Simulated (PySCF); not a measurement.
## Data sheet of C2H5O2+ (SMILES COC=[OH+])

**Molecular properties.** Highest occupied level: -16.19 eV (B3LYP/def2-TZVPD, PySCF) [1]. Highest occupied level: -14.91 eV (PBE/def2-TZVPD, PySCF) [1]. Highest occupied level: -16.42 eV (PBE0/def2-TZVPD, PySCF) [1]. Orbital gap: 8.36 eV (B3LYP/def2-TZVPD, PySCF) [1]. Orbital gap: 6.22 eV (PBE/def2-TZVPD, PySCF) [1]. Orbital gap: 8.90 eV (PBE0/def2-TZVPD, PySCF) [1].

[1] gas phase, geometry B3LYP-D3(BJ)/def2-SVP.

Read each number with its level of theory.
